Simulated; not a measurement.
**Data sheet: ZrMo (DFT)**

ZrMo:
```xyz
2
Lattice="3.2995 0.0000 0.0000 0.0000 3.2995 0.0000 0.0000 0.0000 3.2995" Properties=species:S:1:pos:R:3 pbc="T T T"
Mo     0.0000     0.0000     0.0000
Zr     1.6497     1.6497     1.6497
```

Space group Pm-3m (No. 221), CsCl type; conventional cell a = 3.2995 Å, b = 3.2995 Å, c = 3.2995 Å, α = 90.00°, β = 90.00°, γ = 90.00°.

Method: plane-wave PAW PBEsol. The cell and atoms are relaxed at this level. Other levels are named where they apply.

### Cell and energy

```yaml
volume_per_atom: 17.96 Å³
density: 8.65 g/cm³
Formation energy from the elements (no fitted shifts): 7.0 kJ/mol of atoms
```

### Electronic structure

```yaml
electronic_character: metallic (no gap)
Density of states at the Fermi level: 1.9 states/eV per atom (mean over ±0.08 eV)
Gap with spin–orbit coupling: none (metallic)
```

### Mechanics

```yaml
Bulk modulus (Birch–Murnaghan fit): 161 GPa
Pressure derivative B′: 3.7
Elastic constants (relaxed ions, GPa): C11 = 226, C12 = 130, C44 = 13.7
mechanical_stability: stable (all eigenvalues of C positive)
hill_bulk_and_shear_moduli: 162 and 23.3 GPa
Young's modulus: 66.6 GPa
Poisson's ratio: 0.43
debye_temperature_from_the_elastic_constants: 212 K
```

### Phonons

```yaml
highest_zone_centre_frequency: 25.1 meV
zone_centre_stability: no imaginary mode at Γ
```

The start of the workflow was typed in or built on a structure type; neither database checked (COD, Materials Project) lists it. Its standing as an ambient phase is unchecked. Symmetry was held in the PBEsol relaxation. No spin polarisation was allowed. As this level gives no gap, shear constants depend on the k-mesh and smearing (Fermi–Dirac, 0.1 eV here). As this level gives no gap, phonon frequencies hold no LO–TO term and depend on the k-mesh and smearing (Fermi–Dirac, 0.1 eV here). On the denser mesh and wider smearing of the elastic run this cell carries a stress of 0.4 GPa. The references are the lowest solids computed at this level, not always the standard phases. Spin–orbit coupling is left out wherever it is not named.

Potentials: the earlier of the program's two PAW sets. The files were generated under PBE; for other functionals the program regenerates the frozen cores, and for LDA and PBEsol the local potential too.
